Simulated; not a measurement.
Values for one crystal, relaxed and computed with PBEsol in a plane-wave PAW code; other levels are named.

| Item | Result |
|---|---|
| Volume per atom | 23.78 Å³ |
| Band gap | 0.65 eV (indirect) |
| Electronic dielectric constant ε∞ (DFPT) | 8.09 (xx = yy), 9.44 (zz) |
| Smallest direct gap on the standard path | 1.15 eV |
| Electron effective mass | 0.12, 0.14, 0.14 mₑ (principal values) |
| Hole effective mass | 0.34, 0.34, 0.61 mₑ (principal values) |
| Valence-band maximum | at A |

### Question
Pick the material that matches.
(A) CuI, P6_422 (Cu on 3c, I on 3d)
(B) BAs, P6_222 (B on 3d, As on 3c)
(C) CaO, zinc blende
(D) ZnIn2O4, I-4 (In on 2b, In on 2d, Zn on 2a, O on 8g)

### Answer
A, CuI, P6_422 (Cu on 3c, I on 3d)

The start of the workflow was typed in or built on a structure type; neither database checked (COD, Materials Project) lists it. It is not the phase usual at ambient conditions (space group No. 216). The cell was relaxed with PBEsol under the symmetry of its start; its stability against distortions is not shown here. The workflow began spin-polarised and lost its moments. Scalar-relativistic: spin–orbit coupling is off unless named, which matters more the heavier the elements.

Potentials: the earlier of the program's two PAW sets. The files were generated under PBE; for other functionals the program regenerates the frozen cores, and for LDA and PBEsol the local potential too.
